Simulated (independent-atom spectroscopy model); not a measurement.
## YB₄W: ion backscattering

Material: YB₄W, density 8.183 g/cm³ (from a DFT-relaxed cell). Calculated for a thin film: kinematic factor at the mean atomic weight, Rutherford cross section in the laboratory frame with L'Ecuyer screening, area = atoms × cross section. Energy loss, isotope splitting and nuclear resonances are left out, resolution is ideal, and atoms about as light as the ion give no peak.

Input settings:

```yaml
task: "rbs"
elements: ["Y", "B", "W"]
counts: [1, 4, 1]
density: 8.183   # g/cm^3
ion: "Li"
ion_energy: 3.0   # MeV
scattering_angle: 120   # deg
```

Conditions: 3 MeV ⁷Li ions, scattering angle 120°.

```tsv
energy (keV)	assignment	relative intensity	kinematic factor	cross section (b/sr)
279	B	0.96	0.0929	0.0298
2366	Y	27.9	0.7888	3.46
2675	W	100.0	0.8918	12.4
```
